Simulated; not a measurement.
Input file for the program:

Input:
```yaml
crystal:
  lattice:
    - [4.2281119767, 1.5737168109, 0.0]
    - [-4.2281119767, 1.5737168109, 0.0]
    - [-3.6373835394, 0.0, 6.5012351882]
  atoms:
    - { symbol: P, position: [0.1385645538, 0.8614354462, 0.0246080309] }
    - { symbol: P, position: [0.8614354462, 0.1385645538, 0.9753919691] }
    - { symbol: P, position: [0.3987206945, 0.6012793055, 0.6005317783] }
    - { symbol: P, position: [0.6012793055, 0.3987206945, 0.3994682217] }
    - { symbol: W, position: [0.8423658561, 0.1576341439, 0.2938125559] }
    - { symbol: W, position: [0.1576341439, 0.8423658561, 0.7061874441] }
kpoints:
  mp_grid: { grid: [14, 14, 7] }
  band_path:
    path:
      - [[0.0, 0.0, 0.0], [0.2954752378, 0.2954752378, 0.0]]  # Γ-C
      - [[-0.2954752378, 0.7045247622, 0.0], [-0.5, 0.5, 0.0], [0.0, 0.0, 0.0], [-0.5, 0.5, 0.5], [-0.270270973, 0.729729027, 0.5]]  # C_2-Y_2-Γ-M_2-D
      - [[0.270270973, 0.270270973, 0.5], [0.0, 0.0, 0.5], [0.0, 0.0, 0.0]]  # D_2-A-Γ
      - [[0.0, 0.5, 0.5], [0.0, 0.0, 0.0], [0.0, 0.5, 0.0]]  # L_2-Γ-V_2
    npoints: 12
basis: { xc_grid: 2 }
hamiltonian:
  xc: pbesol
  pseudopotentials: { kind: paw }
scf:
  n_extra_bands: 12
  convergence: { dr2_threshold: 0.0000000001 }
  occupations: { method: gaussian, width: 0.05 }
checkpoint: { write: metal.run }
output:
  forces: true
  stress: true
  eigenvalues: true
  cutoff_correction: 700 eV
  dos:
    e_range: [-15.0, 12.0]
    de: 0.05
    nscf_kmesh: { grid: [21, 21, 10] }
    projected: { site_lists: { cell: [P, W] } }
```

Output (shortened):

```
Pseudopotential: P, paw, valence charge 5
Pseudopotential: W, paw, valence charge 14
Functional definition: PBEsol
Crystal: 6 atoms, lattice volume = 86.516 Å³
Basis set: ecut = 420 eV, 1715 PW (Γ), exchange–correlation on 64×64×100 points (8 copies of the dense FFT grid, shifted against one another)
Bands: 36, of which v1, the nominal top of the filled ones, is band 24 counted from 1 (23 counted from 0)
Symmetry: 4 space group operations
Space group: C2/m (ITA 12), of the structure as read, at distance tolerance 4.4e-5 Å
k-points: 372 of 1372
SCF iter   1: F=—  HF=-23476.203473 eV  |F-HF|=—  |Δ(HF+E_count)|=         —  Δρ=1.01e-2  dr2=1.17e-1  ethr=1.77e-3  ⟨swp⟩=5.8  Hψ=63963  notcnv=0  defer=273
preconditioner: auto → Kerker (q_TF=auto, 2.473 Å⁻¹)
SCF iter   2: F=—  HF=-23476.188468 eV  |F-HF|=—  |Δ(HF+E_count)|=   1.50e-2  Δρ=5.87e-3  dr2=4.09e-2  ethr=2.44e-4  ⟨swp⟩=1.1  Hψ=16441  notcnv=0  defer=889
SCF iter   3: F=—  HF=-23476.181190 eV  |F-HF|=—  |Δ(HF+E_count)|=   7.28e-3  Δρ=5.84e-4  dr2=1.71e-4  ethr=8.51e-5  ⟨swp⟩=2.0  Hψ=17396  notcnv=0  defer=889
SCF iter   4: F=—  HF=-23476.181195 eV  |F-HF|=—  |Δ(HF+E_count)|=   5.49e-6  Δρ=1.29e-4  dr2=1.86e-5  ethr=3.56e-7  ⟨swp⟩=2.3  Hψ=19381  notcnv=0  defer=889
SCF iter   5: F=—  HF=-23476.181191 eV  |F-HF|=—  |Δ(HF+E_count)|=   3.66e-6  Δρ=3.00e-5  dr2=1.23e-6  ethr=3.88e-8  ⟨swp⟩=2.2  Hψ=15960  notcnv=0  defer=889
SCF iter   6: F=—  HF=-23476.181192 eV  |F-HF|=—  |Δ(HF+E_count)|=   7.31e-7  Δρ=5.95e-6  dr2=9.51e-8  ethr=2.57e-9  ⟨swp⟩=2.4  Hψ=17334  notcnv=0  defer=889
SCF iter   7: F=—  HF=-23476.181192 eV  |F-HF|=—  |Δ(HF+E_count)|=   1.20e-8  Δρ=1.09e-6  dr2=2.79e-9  ethr=1.98e-10  ⟨swp⟩=2.1  Hψ=15000  notcnv=0  defer=889
SCF iter   8: F=—  HF=-23476.181192 eV  |F-HF|=—  |Δ(HF+E_count)|=  4.55e-10  Δρ=2.86e-7  dr2=1.62e-10  ethr=5.81e-12  ⟨swp⟩=2.2  Hψ=16076  notcnv=0  defer=889
SCF iter   9: F=-23476.181192 eV  HF=-23476.181192 eV  |F-HF|=7.28e-12  |Δ(HF+E_count)|=  7.28e-12  Δρ=6.32e-8  dr2=6.00e-12  ethr=1.00e-12  ⟨swp⟩=9.7  Hψ=58608  notcnv=0
SCF 1 converged in 9 iterations: F = -23476.181192 eV  dr2 = 6.00e-12
NSCF: frozen V_eff on 112 k-points
NSCF: frozen V_eff on 1166 k-points
SCF converged after 9 iterations
Free energy (F): -23476.181192 eV
Harris-Foulkes:  -23476.181192 eV  (|F-HF|=7.28e-12)
Internal energy: -23476.179051 eV  (E = F + TS)
E sigma→0 (E₀):  -23476.180122 eV
Entropy (-TS):   -0.002141 eV (-0.357 meV/atom)
Estimated correction to a cutoff of 700 eV: -0.004763 eV
Fermi energy:    15.865150 eV
--- Per-component energies (eV) ---
  E_band       = -186.612012
  E_kinetic    = 1199.547562
  E_local      = -2130.249644  (includes V_loc(G=0)·N_el)
  E_nonlocal   = 140.341218
  E_hartree    = 810.272280
  E_xc         = -782.447603
  E_vxc        = -730.617930  (∫ρ·V_xc dr)
  E_paw        = -19089.341301  (= ΣΔE_a)
  E_vpaw       = -286.177617  (= ΣTr[D̂ρ^β])
  E_aug_tail   = -0.000109  (compensation charges beyond the density's cutoff)
  E_ewald      = -3624.929423
  E_core_change = 0.627969  (= ΣΔE_core)
  E_smearing   = -0.002141  (= −TS)
  E_closure    = 0.000000  (closes the sum)
  Σ components = -23476.181192   (vs F -23476.181192, Δ=0.00e0)
  [band-id]    e_kinetic+e_local+e_nonlocal+2·e_hartree+e_vxc+e_vpaw+e_augmentation_tail = -186.611960   (vs E_band -186.612012, Δ=5.20e-5)
--- Forces (eV/Å), atoms counted from 1 ---
  atom   1  P     -0.00065735     0.00000000    -0.00011423
  atom   2  P      0.00065735     0.00000000     0.00011423
  atom   3  P      0.00060548     0.00000000     0.00074059
  atom   4  P     -0.00060548     0.00000000    -0.00074059
  atom   5  W      0.00056243     0.00000000     0.00024074
  atom   6  W     -0.00056243     0.00000000    -0.00024074
  max |Σ_I F_I| component: 1.08e-19 eV/Å
--- Stress (GPa, compression-positive) ---
        0.001020       0.000000      -0.001040
        0.000000      -0.001323       0.000000
       -0.001041       0.000000       0.004650
  P = ⅓ Tr σ = 0.0014 GPa (0.014 kbar)
--- Band table (eV; the first three rows and the last of 372) ---
  k-point 0: bands = ["-58.2207", "-58.2069", "-22.7484", "-22.5097", "-22.4941", "-22.4782", "-22.4676", "-22.4588", "0.3066", "2.6384", "4.9462", "7.3275", "8.0024", "9.1280", "9.3129", "12.0646", "12.2461", "12.2716", "12.5974", "12.8452", "13.5570", …
  k-point 1: bands = ["-58.2207", "-58.2069", "-22.7461", "-22.5116", "-22.4944", "-22.4779", "-22.4674", "-22.4595", "0.3788", "2.4300", "5.1031", "7.3103", "8.0504", "9.1918", "9.4128", "11.7232", "12.0867", "12.4047", "12.4792", "12.9728", "13.5581", …
  k-point 2: bands = ["-58.2207", "-58.2069", "-22.7409", "-22.5161", "-22.4949", "-22.4772", "-22.4668", "-22.4613", "0.5880", "1.9746", "5.3807", "7.2724", "8.2518", "9.2993", "9.6510", "11.0911", "11.9539", "12.3646", "12.4199", "12.9641", "13.3595", …
  k-point 371: bands = ["-58.2207", "-58.2069", "-22.7471", "-22.5238", "-22.4953", "-22.4798", "-22.4676", "-22.4623", "2.2479", "2.5627", "3.6287", "4.4422", "8.1294", "8.6897", "12.1026", "12.3078", "12.4472", "12.4521", "12.8350", "13.3912", "13.8237", …
```

Cost: around 5 core-minutes (rough) on shared cores.

The first step of the workflow began from a Materials Project structure, measured or hypothetical; the Crystallography Open Database files this formula in space group No. 12, but the cells were not matched. Its standing as an ambient phase is unchecked. The PBEsol relaxation kept the symmetry of its start; whether a distortion lowers the energy is not shown. No spin polarisation was allowed. Spin–orbit coupling is left out wherever it is not named.

Potentials: the later of the program's two PAW sets.

The program is a plane-wave DFT code.
